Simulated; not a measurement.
Input file:

```yaml
crystal:
  lattice:
    - [3.4465767221, 0.0, 0.0]
    - [0.0, 3.4465767221, 0.0]
    - [0.0, 0.0, 3.9555963085]
  atoms:
    - { symbol: "Y", position: [0.0, 0.0, 0.0] }
    - { symbol: In, position: [0.5, 0.5, 0.5] }
basis:
  ecutwfc: 420
kpoints:
  mp_grid: { grid: [12, 12, 10] }
hamiltonian:
  xc: lda
scf:
  occupations: { method: gaussian, width: 0.1 }
output:
  forces: true
  stress: true
  eigenvalues: true
```

It can be run as
```bash
dft run input.yaml --threads 1 --pin off --backend cpu --events-out ev --progress --plain --runs-dir out  # memory cap (--max-ram) not shown
```

The calculation used DFT LDA, scalar-relativistic, plane waves, PAW.

Abridged output (final results; tables in files aren't shown):

```
SCF 1 converged in 6 iterations: F = -9203.892434 eV  dr2 = 4.18e-8
SCF converged after 6 iterations
Free energy (F): -9203.892434 eV
Harris-Foulkes:  -9203.892434 eV  (|F-HF|=2.00e-8)
Internal energy: -9203.888053 eV  (E = F + TS)
E sigma→0 (E₀):  -9203.890244 eV
Entropy (-TS):   -0.004381 eV (-2.190 meV/atom)
Fermi energy:    12.549991 eV
--- Per-component energies (eV) ---
  E_band       = -79.790356
  E_kinetic    = 554.415615
  E_local      = -1516.454845  (includes V_loc(G=0)·N_el)
  E_nonlocal   = 422.644441
  E_hartree    = 560.583253
  E_xc         = -388.421891
  E_vxc        = -303.689943  (∫ρ·V_xc dr)
  E_paw        = -6738.385146  (= ΣΔE_a)
  E_vpaw       = -357.873541  (= ΣTr[D̂ρ^β])
  E_aug_tail   = 0.000026  (compensation charges beyond the density's cutoff)
  E_ewald      = -2098.883628
  E_core_change = 0.614122  (= ΣΔE_core)
  E_smearing   = -0.004381  (= −TS)
--- Forces (eV/Å), atoms counted from 1 ---
  atom   1  Y      0.00000000     0.00000000     0.00000000
  atom   2  In     0.00000000     0.00000000     0.00000000
--- Stress (GPa, compression-positive) ---
        2.981199       0.000000       0.000000
        0.000000       2.981199       0.000000
        0.000000       0.000000       3.949996
  P = ⅓ Tr σ = 3.3041 GPa (33.041 kbar)
--- Band table (eV; the first three rows and the last of 168) ---
  k-point 0: bands = ["-29.8558", "-9.9473", "-9.7307", "-9.7307", "-1.9156", "-1.8287", "-1.7143", "-1.7143", "-1.6717", "4.0330", "12.0008", "12.2285", "14.3368", "16.3552", "16.3552", "16.9400"]
  k-point 1: bands = ["-29.8550", "-9.9641", "-9.7304", "-9.7304", "-1.9144", "-1.8190", "-1.7130", "-1.7130", "-1.6713", "4.1562", "11.6642", "12.2425", "14.3926", "15.6671", "15.6671", "17.1489"]
  k-point 2: bands = ["-29.8531", "-10.0077", "-9.7297", "-9.7297", "-1.9111", "-1.7935", "-1.7094", "-1.7094", "-1.6701", "4.5139", "10.7851", "12.2801", "14.6786", "14.9197", "14.9197", "17.1384"]
  k-point 167: bands = ["-29.7733", "-10.1398", "-10.1398", "-9.9840", "-1.8106", "-1.7647", "-1.7647", "-1.5720", "-1.5020", "9.8163", "9.8263", "9.8263", "10.3635", "16.8178", "17.2039", "17.3378"]
```

Self-consistency was reached.

The LDA single point behind this (2 atoms in its input) needed 5.7 s on one thread (processor not recorded). The program was a development build.
